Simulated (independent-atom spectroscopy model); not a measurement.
## X-ray reflectivity of Co / Ti / TiO₂ / SiC

Calculated: specular X-ray reflectivity by Parratt recursion with Névot-Croce roughness and Henke factors; no beam divergence or background; θ is the grazing angle of incidence, not 2θ. Photon energy 8047.8 eV; layers from the top.

| layer | density (g/cm³) | thickness (nm) | roughness of its top (nm) |
| --- | --- | --- | --- |
| Co | 8.47 | 9.72 | 0.49 |
| Ti | 3.95 | 11.3 | 0.24 |
| TiO₂ | 3.6 | 8.89 | 0.61 |
| SiC | 3.21 | substrate | 0.13 |

(θ (°), log₁₀ R): (0.080, -0.03), (0.110, -0.04), (0.140, -0.05), (0.170, -0.06), (0.200, -0.08), (0.230, -0.10), (0.260, -0.13), (0.290, -0.17), (0.320, -0.24), (0.350, -0.32), (0.380, -0.42), (0.410, -0.55), (0.440, -0.71), (0.470, -0.91), (0.500, -1.17), (0.530, -1.52), (0.560, -1.93), (0.590, -2.21), (0.620, -2.24), (0.650, -2.19), (0.680, -2.11), (0.710, -2.04), (0.740, -2.02), (0.770, -2.06), (0.800, -2.14), (0.830, -2.26), (0.860, -2.40), (0.890, -2.61), (0.920, -2.91), (0.950, -3.29), (0.980, -3.52), (1.010, -3.47), (1.040, -3.36), (1.070, -3.24), (1.100, -3.10), (1.130, -3.00), (1.160, -2.96), (1.190, -2.99), (1.220, -3.07), (1.250, -3.17), (1.280, -3.29), (1.310, -3.47), (1.340, -3.74), (1.370, -4.14), (1.400, -4.56), (1.430, -4.58), (1.460, -4.38), (1.490, -4.17), (1.520, -3.96), (1.550, -3.79)

The reflectivity stays below one half from 0.35° on. Away from its ends the grid shows 3 minima deeper than 0.02 in log₁₀ R, and log₁₀ R is -3.8 at 1.55°.
